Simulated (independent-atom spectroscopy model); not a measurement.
Calculated for a thin film: kinematic factor at the mean atomic weight, Rutherford cross section in the laboratory frame with L'Ecuyer screening, area = atoms × cross section. Energy loss, isotope splitting and nuclear resonances are left out, resolution is ideal, and atoms about as light as the ion give no peak. Conditions: 1 MeV ⁴He ions, scattering angle 170°.

Q: Which composition gives this spectrum?

```tsv
energy (keV)	relative intensity
878	57.8
893	57.8
922	100.0
```

In this model the signal per atom, relative to the largest, is 0.433 for the peak at 878, 0.578 for the peak at 893, 1.00 for the peak at 922.

A. Pr₂Sb₂Pt
B. Pr₃Sb₄Pt₃
C. PrSbPt
D. Pr₃Sb₄Pt₇

A: B. Assignments: 878 Sb, 893 Pr, 922 Pt. Intensity over signal per atom gives Sb 57.8/0.433 ≈ 130, Pr 57.8/0.578 ≈ 100, Pt 100.0/1.00 ≈ 100, in the ratio 4 : 3 : 3.
